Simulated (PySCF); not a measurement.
A molecule has these computed properties:

- highest occupied level (CAM-B3LYP/def2-TZVP, PySCF; gas phase, geometry B3LYP-D3(BJ)/def2-SVP) = -10.84 eV
- dipole moment (ωB97X/def2-TZVP, PySCF; gas phase, geometry PBE0-D3(BJ)/def2-SVP) = 0.00 D
- orbital gap (ωB97X/def2-TZVP, PySCF; gas phase, geometry PBE0-D3(BJ)/def2-SVP) = 12.29 eV
- mean static polarisability (ωB97X/def2-TZVP, PySCF; gas phase, geometry PBE0-D3(BJ)/def2-SVP) = 92.2 bohr³
- highest occupied level (PBE/def2-TZVP, PySCF; gas phase, geometry B3LYP-D3(BJ)/def2-SVP) = -8.10 eV
- dipole moment (PBE/def2-TZVP, PySCF; gas phase, geometry B3LYP-D3(BJ)/def2-SVP) = 0.00 D
- orbital gap (CAM-B3LYP/def2-TZVP, PySCF; gas phase, geometry B3LYP-D3(BJ)/def2-SVP) = 10.11 eV
- dipole moment (CAM-B3LYP/def2-TZVP, PySCF; gas phase, geometry B3LYP-D3(BJ)/def2-SVP) = 0.00 D
- mean static polarisability (CAM-B3LYP/def2-TZVP, PySCF; gas phase, geometry B3LYP-D3(BJ)/def2-SVP) = 93.1 bohr³

Which substance is it?
A) C4H2ClF (SMILES C#C/C=C(\F)Cl)
B) C4H4ClI (SMILES C=C/C(Cl)=C\I)
C) C4H9AlO (SMILES C=C[CH2][AlH][O]C)
D) H2Al2Cl4 (hydrogen-bridged dimer of AlHCl2, monomer SMILES [Cl][AlH][Cl])

D, H2Al2Cl4, the hydrogen-bridged dimer Al2(μ-H)2Cl4 (D2h). The others differ: C4H4ClI (SMILES C=C/C(Cl)=C\I) has highest occupied level -5.79 eV (PBE/def2-TZVP, PySCF; gas phase, geometry PBE0-D3(BJ)/def2-SVP) and orbital gap 7.42 eV (CAM-B3LYP/def2-TZVP, PySCF; gas phase, geometry PBE0-D3(BJ)/def2-SVP); C4H9AlO (SMILES C=C[CH2][AlH][O]C) has highest occupied level -5.69 eV (PBE/def2-TZVP, PySCF) and orbital gap 10.46 eV (ωB97X/def2-TZVP, PySCF; gas phase, geometry B3LYP-D3(BJ)/def2-SVP); C4H2ClF (SMILES C#C/C=C(\F)Cl) has highest occupied level -6.00 eV (PBE/def2-TZVP, PySCF) and highest occupied level -8.35 eV (CAM-B3LYP/def2-TZVP, PySCF).
